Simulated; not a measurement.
## Cs: computed property card

Cs:
```
Cs
1.0
    0.00000     3.87995     3.87995
    3.87995     0.00000     3.87995
    3.87995     3.87995     0.00000
Cs
1
Cartesian
  0.00000   0.00000   0.00000
```

Space group Fm-3m (No. 225), fcc (Cu type); conventional cell a = b = c = 7.7599 Å, α = β = γ = 90.00°.

Method: PBE (plane waves, PAW). The cell and atoms are relaxed at this level. Other levels are named where they apply.

**Cell and energy**

| Property | Result |
|---|---|
| Volume per atom | 116.82 Å³ |
| Density | 1.89 g/cm³ |

**Electronic structure**

| Item | Value |
|---|---|
| Electronic character | metallic (no gap) |
| Density of states at the Fermi level | 1.3 states/eV per atom (mean over ±0.08 eV) |
| Gap with spin–orbit coupling | none (metallic) |

**Mechanics**

| Quantity | Value |
|---|---|
| Bulk modulus (Birch–Murnaghan fit) | 19 kbar |
| Pressure derivative B′ | 3.5 |
| Elastic constants (relaxed ions, GPa) | C11 = 2.2, C12 = 1.8, C44 = 1.4 |
| Mechanical stability | stable (all eigenvalues of C positive) |
| Hill bulk and shear moduli | 1.9 and 0.7 GPa |
| Young's modulus | 1.8 GPa |
| Poisson's ratio | 0.34 |
| Debye temperature from the elastic constants | 41.1 K |

The cell is a constructed one: a structure type filled with these elements; the Crystallography Open Database files this formula in space group No. 225, but the cells were not matched. It is not the phase usual at ambient conditions (space group No. 229). The PBE relaxation kept the symmetry of its start; its stability against distortions is not shown here. As this level gives no gap, shear constants depend on the k-mesh and smearing (Fermi–Dirac, 0.1 eV here). Spin–orbit coupling is left out wherever it is not named.

Potentials: the later of the program's two PAW sets.
